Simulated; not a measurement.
LaWN$_{3}$:
```xyz
10
Lattice="2.8238 1.6303 4.5767 -2.8238 1.6303 4.5767 0.0000 -3.2606 4.5767" Properties=species:S:1:pos:R:3 pbc="T T T"
La     0.0000     0.0000     7.3702
La     0.0000     0.0000     0.5053
W      0.0000     0.0000    10.7844
W      0.0000     0.0000     3.9195
N     -0.2905    -1.6432     3.0180
N      1.5683     0.5700     3.0180
N     -1.2778     1.0732     3.0180
N     -1.5460    -0.5572     5.3063
N      0.2905     1.6174     5.3063
N      1.2555    -1.0603     5.3063
```

Tensor components refer to the Cartesian frame of this cell.

Question: Give the high-frequency dielectric tensor and the Born effective charge tensors of the independent atoms from DFPT, PBEsol in a plane-wave PAW code.

Answer: 
ε∞:
```
15.6  0.00  0.00
0.00  15.6  0.00
0.00  0.00  12.6
```
Z* of atom 1 (La), rows: field, columns: displacement, in e:
```
 4.57  -0.46   0.00
 0.46   4.57   0.00
 0.00   0.00   4.08
```
Z* of atom 3 (W), rows: field, columns: displacement, in e:
```
10.33   0.78   0.00
-0.78  10.33   0.00
 0.00   0.00   6.64
```
Z* of atom 5 (N), rows: field, columns: displacement, in e:
```
-3.15  -0.28  -0.15
-0.58  -6.78  -1.85
-0.28  -1.72  -3.57
```

Space group R3c. The workflow started from a Materials Project entry (that database holds measured and hypothetical structures alike); the Crystallography Open Database copy checked does not list it. Whether it is the stable phase at ambient conditions was not checked. The cell was relaxed with PBEsol under the symmetry of its start; phonons on a q-mesh show no instability. No spin polarisation was allowed. Spin–orbit coupling is left out wherever it is not named.

Potentials: the later of the program's two PAW sets.
